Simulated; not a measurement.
**RbCoO2 (P4/mmm) at 2 levels of theory**

One geometry, relaxed with PBE; plane waves with PAW potentials, scalar-relativistic. Collinear spin; the first row ends at 2.3 μB a primitive cell. Gaps are the least over mesh and band path; pressure is positive in compression.

```cif
data_structure
_symmetry_space_group_name_H-M 'P 1'
_symmetry_Int_Tables_number 1
_cell_length_a 3.6614
_cell_length_b 3.6614
_cell_length_c 4.6904
_cell_angle_alpha 90.000
_cell_angle_beta 90.000
_cell_angle_gamma 90.000
_cell_volume 62.88
loop_
_atom_site_label
_atom_site_type_symbol
_atom_site_fract_x
_atom_site_fract_y
_atom_site_fract_z
_atom_site_occupancy
Rb1 Rb 0.50000 0.50000 0.50000 1
Co1 Co 0.00000 0.00000 0.00000 1
O1 O 0.50000 0.00000 0.00000 1
O2 O 0.00000 0.50000 0.00000 1
```

```
level  cutoff (eV)    k mesh  gap (eV)  pressure (GPa)  largest moment (μB)
  PBE          420  12×12×10         0             0.0                 1.57
```

Problem. What comes out on the same cell with PBEsol?

Solution.
```csv
level,cutoff (eV),k mesh,gap (eV),pressure (GPa),largest moment (μB)
PBEsol,420,12×12×10,0,-4.6,1.57
```

Moments started parallel, and an antiferromagnetic order may lie lower.

The structure comes from a generated guess; another structure or a mixture of phases may lie lower.

Timing: 3 of the runs behind this (inputs of 4 atoms) took 3.3 to 5.1 min of wall time each, on one thread of Intel Xeon at 2.5 GHz (Skylake/Cascade Lake). Among them: PBEsol single point, 4 min; PBE cell relaxation, 5.1 min. This isn't a like-for-like benchmark. The hosts were shared, so the times are rough. The program was a development build.
